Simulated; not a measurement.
Space group Immm (No. 71); a = 3.8706 Å, b = 4.1170 Å, c = 5.6461 Å, α = β = γ = 90.00°

| atom | site | symmetry | x | y | z |
|---|---|---|---|---|---|
| Ga | 2c | mmm | 0.0000 | 0.0000 | 0.5000 |
| Sb | 2a | mmm | 0.0000 | 0.0000 | 0.0000 |

All Ga atoms are moved by 0.15 Å along [111], the rest is kept.

### Question
What space group results, and how do the sites split?

### Answer
Triclinic, point group 1 (order 1, from 8), Pearson symbol aP2. Sites in one of the equivalent settings:

Space group P1 (No. 1); a = 3.8706 Å, b = c = 3.9940 Å, α = 62.05°, β = γ = 61.02°

```
atom  site  symmetry       x       y       z
----  ----  --------  ------  ------  ------
Ga      1a         1  0.5000  0.5376  0.5000
Sb      1a         1  0.0000  0.0000  0.0000
```

The structure was relaxed: LDA, not spin-polarised, no dispersion term. The cell is a decorated prototype, which may or may not be a known phase. (spglib and pymatgen; tolerance 0.01 Å.)
